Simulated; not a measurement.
An input:

Input:
```yaml
crystal:
  lattice:
    - [3.1999998735, 0.0, 0.0]
    - [-1.5999999368, 2.7712811826, 0.0]
    - [0.0, 0.0, 5.0624]
  atoms:
    - { symbol: Hf, position: [0.3333333333, 0.6666666667, 0.75] }
    - { symbol: Hf, position: [0.6666666667, 0.3333333333, 0.25] }
kpoints:
  mp_grid: { grid: [12, 12, 7] }
basis: { xc_grid: 2 }
hamiltonian:
  xc: pbesol
  pseudopotentials: { paw: { folder: ./paw }, kind: paw }
scf:
  occupations: { method: gaussian, width: 0.1 }
relax:
  f_tol: 0.02
  max_steps: 150
  cell: {}
output: { eigenvalues: true }
```

Question: How many symmetry operations and irreducible k-points will the run report?

Answer: 24 operations, 76 of 1008 k-points.

Question: With a cutoff of 420 eV, how many plane waves at Γ?

Answer: 881.

It took about 40 core-seconds (a rough figure) on shared server cores.

Space group P6_3/mmc (hcp (Mg type)). Symmetry was held in the PBEsol relaxation. No spin polarisation was allowed. Scalar-relativistic: spin–orbit coupling is off unless named, which matters more the heavier the elements.

Potentials: the earlier of the program's two PAW sets. The files were generated under PBE; for other functionals the program regenerates the frozen cores, and for LDA and PBEsol the local potential too.

The program is a plane-wave DFT code.
